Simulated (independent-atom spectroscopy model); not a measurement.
Angle-resolved photoemission from 19 nm SnO₂ on InP

Model calculation of the angle-resolved photoelectron peak ratio of a uniform film on a substrate, with effective attenuation lengths from TPP-2M inelastic mean free paths (nominal band gaps) corrected for elastic scattering by the single-scattering albedo, Dirac-Hartree-Slater cross sections, magic-angle geometry in the dipole approximation. Angles are from the surface normal. Film SnO₂ (6.29 g/cm³) on InP (4.81 g/cm³), photon energy 9251.7 eV, peaks Sn 2p3/2 (film) and In 2p3/2 (substrate).

Attenuation lengths: 6.52 nm for the film peak in the film, 6.74 nm for the substrate peak in the film and 8.48 nm in the substrate.

The ratio is R = R∞·[1 − exp(−d/(L_f cos θ))]/exp(−d/(L_s cos θ)), with L_f and L_s the first two lengths and R∞ = 1.063 the ratio of the bulk signals, which holds the third.

```
emission angle (°)  film/substrate ratio
                 0                  16.9
                10                  17.6
                20                  20.4
                30                  26.6
                40                  41.2
                45                  56.4
                50                  84.5
                55                   144
```
